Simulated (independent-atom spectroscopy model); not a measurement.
**X-ray reflectivity of Co / MoSe₂ / Al / SiO₂**

Simulated: specular X-ray reflectivity by Parratt recursion with Névot-Croce roughness and Henke factors; no beam divergence or background; θ is the grazing angle of incidence, not 2θ. Photon energy 8047.8 eV; layers from the top.

| layer | density (g/cm³) | thickness (nm) | roughness of its top (nm) |
| --- | --- | --- | --- |
| Co | 8.51 | 4.21 | 0.27 |
| MoSe₂ | 6.86 | 12.6 | 0.6 |
| Al | 2.49 | 28.2 | 0.16 |
| SiO₂ | 2.2 | substrate | 0.96 |

(θ (°), log₁₀ R): (0.070, -0.02), (0.090, -0.03), (0.110, -0.04), (0.130, -0.04), (0.150, -0.05), (0.170, -0.06), (0.190, -0.07), (0.210, -0.08), (0.230, -0.09), (0.250, -0.10), (0.270, -0.12), (0.290, -0.14), (0.310, -0.18), (0.330, -0.22), (0.350, -0.30), (0.370, -0.42), (0.390, -0.64), (0.410, -1.02), (0.430, -1.37), (0.450, -1.33), (0.470, -1.18), (0.490, -1.10), (0.510, -1.09), (0.530, -1.15), (0.550, -1.29), (0.570, -1.47), (0.590, -1.69), (0.610, -1.92), (0.630, -2.09), (0.650, -2.08), (0.670, -1.95), (0.690, -1.84), (0.710, -1.80), (0.730, -1.81), (0.750, -1.85), (0.770, -1.93), (0.790, -2.06), (0.810, -2.25), (0.830, -2.51), (0.850, -2.77)

The reflectivity stays below one half from 0.37° on. Away from its ends the grid shows 2 minima deeper than 0.02 in log₁₀ R, and log₁₀ R is -2.8 at 0.85°.
